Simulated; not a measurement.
LaC (rock salt), relaxed with PBE (plane waves, PAW): a = b = c = 5.4305 Å, α = β = γ = 90.00°.

```
Property              Value
--------------------  -----
ΔH_f (eV/atom)         0.39
B₀ by P(V) fit (GPa)   79.9
```

Task: The same phase is relaxed and computed with r²SCAN in the same code. What are the cell and these values now?

Result: a = 5.4394 Å, b = 5.4394 Å, c = 5.4394 Å, α = 90.00°, β = 90.00°, γ = 90.00°.

* **ΔH_f (eV/atom)**: 0.28
* **B₀ by P(V) fit (GPa)**: 85.5

Typed or built starts, not in the databases checked: LaC, rock salt. Rock-salt LaC is a hypothetical phase here: its positive formation energies make it unstable against the elements with both PBE and r²SCAN. All cells were relaxed under the symmetry of their starts (and spin orders); stability against distortions was not tested throughout. Spin–orbit coupling is left out wherever it is not named.

Potentials: the earlier of the program's two PAW sets. The files were generated under PBE; for other functionals the program regenerates the frozen cores, and for LDA and PBEsol the local potential too.

The program is a plane-wave DFT code.

Formation energies count from the lowest solids of the elements computed at the same level, not from gases.
